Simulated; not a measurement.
## Direct-conversion detector crystals for hard X-rays

A room-temperature photon detector needs heavy atoms to stop the photon, a gap wide enough for low dark current and narrow enough for many carriers.

CdTe serves as the reference. Photon energy 140 keV. Assumed: pair-creation energy 2.8 E_g + 0.6 eV (Klein's empirical rule), Fano factor 0.1, photoelectric stopping ∝ Z⁴ per atom, which holds roughly here since the photon lies above the K edge of every element up to Bi. The spin–orbit shift found at the semilocal level is added to the hybrid gap.

### Data

Levels of theory: HSE06 gap: HSE06 on the r²SCAN cell, no spin–orbit coupling; spin–orbit shift: r²SCAN, with minus without spin–orbit coupling; Z_eff: fourth root of the mean Z⁴ of the formula; volume per atom: r²SCAN, relaxed cell. The D4 dispersion term is added in values of the rows Tl2SnCl6 (Fm-3m, cF36).

The figures follow from the printed values by these rules: gap = HSE06 + shift; w = 2.8 E_g + 0.6 eV; pairs = photon energy/w; width = 2.355 √(F w E); stopping per length ∝ Z_eff⁴/V.

| crystal | HSE06 gap (eV) | spin–orbit shift (eV) | Z_eff | V (Å³/atom) | gap estimate (eV) | pair energy (eV) | pairs | Fano-limited width (eV) | stopping (relative) |
|---|---|---|---|---|---|---|---|---|---|
| ZnSnP2 (chalcopyrite) | 1.68 | −0.02 | 36.6 | 22.60 | 1.660 | 5.248 | 26700 | 638 | 0.44 |
| ZnSnN2 (Pna2₁) | 1.34 | 0.00 | 36.5 | 13.47 | 1.340 | 4.352 | 32200 | 581 | 0.74 |
| CdTe (zinc blende), reference | 1.51 | −0.26 | 50.1 | 35.25 | 1.250 | 4.100 | 34100 | 564 | 1.00 |
| Tl2SnCl6 (Fm-3m, cF36) | 3.55 | −0.01 | 56.7 | 27.19 | 3.540 | 10.512 | 13300 | 903 | 2.1 |

Runs started from generated or typed cells of the structure named: CdTe. Whether these are the forms stable at ambient conditions was not checked: Tl2SnCl6 (Fm-3m, cF36). Spin–orbit coupling is left out unless named.

### Worked example

For Tl2SnCl6 (Fm-3m, cF36), step by step:

- E_g = 3.55 + (−0.01) = 3.540 eV
- w = 2.8 × 3.540 + 0.6 = 10.512 eV
- pairs: 140000/10.512 = 13300
- Fano-limited width: 2.355 × √(0.1 × 10.512 × 140000) = 903 eV
- relative stopping: (56.7/50.1)⁴ × 35.25/27.19 = 2.1

### Result

In order of relative stopping, highest first: Tl2SnCl6 (Fm-3m, cF36) (2.1 ± 0.42), CdTe (1.00 ± 0.20), ZnSnN2 (0.74 ± 0.15), ZnSnP2 (0.44 ± 0.088). The ± follows from allowances picked for this note (volume per atom 1 %, 20 % for the model), carried to first order and added in quadrature, each row's own inputs moving alone; ≈ joins neighbours closer than their two ± added in quadrature. At the edge of that rule, so that a last digit could turn the call: CdTe and ZnSnN2. On this figure 1 of 3 candidates do clearly better than the reference.

Pareto front for high relative stopping and low pair energy: CdTe (1.00, 4.100); Tl2SnCl6 (Fm-3m, cF36) (2.1, 10.512). The reference is on the front.

### Caveats

Only gap estimates over 1.2 eV were drawn, for low dark current. Only the photoelectric part is compared; Compton scattering adds to the stopping, most in the lighter rows, and below a K edge the order can change altogether. Trapping and ion migration, which decide whether charge is collected, are not computed. Where several phases of a formula are at hand, those over 0.1 eV/atom above the lowest were not drawn (by r²SCAN where it compared them, else by the largest value; a layered or molecular lowest phase counts only with a dispersion term); other phases could lie lower still. Values belong to the structures named, which need not be the stable ones; other polymorphs differ. Rows were sampled with a lean to familiar crystals, related or not, whatever their agreement with measurement; tables with many equal figures were not kept. Limits of the draw: gap of 1.2 to 4 eV, Z_eff over 30, shift under 0.8 eV; no phases known only at other temperatures or pressures; no unfamiliar magnets, and cubic perovskites only if shown or known to be stable. As a rule kept out of such tables: 4f compounds, open-shell compounds run without a Hubbard term, cells found unstable in the tests at hand, cells close to a higher symmetry, and runs set to a pressure or over 12 % in volume from the crystal's fullest run.
